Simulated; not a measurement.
With LDA in a plane-wave PAW code, In2Pt in the fluorite or antifluorite type structure (Fm-3m) relaxes to a = 6.315 Å. Pt has 8 nearest neighbours from 2.73 Å (cubic). Its formation energy from the elements is -0.51 eV/atom, with no fitted shifts.

Electronic character: metallic (no gap).

The bulk modulus is 117 GPa. The relaxed-ion elastic constants in GPa are C11 = 155, C12 = 98.2, C44 = 34.2. The elastic constants imply a Debye temperature near 205 K. The highest mode at Γ lies at 145 cm⁻¹.

The workflow started from a Materials Project entry (that database holds measured and hypothetical structures alike); the Crystallography Open Database files this formula in space group No. 225, but the cells were not matched. Its standing as an ambient phase is unchecked. The LDA relaxation kept the symmetry of its start; of distortions, only those at the zone centre were tested. No spin polarisation was allowed. As this level gives no gap, shear constants depend on the k-mesh and smearing (Fermi–Dirac, 0.1 eV here). As this level gives no gap, phonon frequencies hold no LO–TO term and depend on the k-mesh and smearing (Fermi–Dirac, 0.1 eV here). The references are the lowest solids computed at this level, not always the standard phases. Spin–orbit coupling is left out wherever it is not named.

Potentials: the later of the program's two PAW sets.
